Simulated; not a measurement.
GeSe$_{2}$ in space group P6_3/mmc (No. 194; Ge on 2c, Se on 4f) at seven volumes, the unnamed program at the PBE level (PAW), shape and atoms relaxed at each. One row is withheld.

```
V (Å³/atom)  P (GPa)
-----------  -------
20.317          6.33
20.986          3.80
21.656          1.71
22.326          0.00
22.996         -1.48
23.666             ?
24.335         -3.75
```

Fit the shown pressures and predict the withheld one.

P = (3/2)B₀(x^(7/2) − x^(5/2))[1 + (3/4)(B′ − 4)(x − 1)] with x = (V₀/V)^(2/3). Least squares on the six rows gives V₀ = 22.316 Å³/atom, B₀ = 53.4 GPa, B′ = 4.91. At V = 23.666, x = 0.9616 and P = -2.72 GPa. The run itself gave -2.71 GPa.

A made-up cell: these elements were put on the sites of a structure type; neither database checked (COD, Materials Project) lists it. Whether it is the stable phase at ambient conditions was not checked. The cell was relaxed with PBE under the symmetry of its start; its stability against distortions is not shown here. No dispersion correction was used. Though the structure type is that of layered 2H-MoS$_{2}$, the layers here are not weakly bound: under compression c shrinks by a smaller fraction than a.

Potentials: the later of the program's two PAW sets.
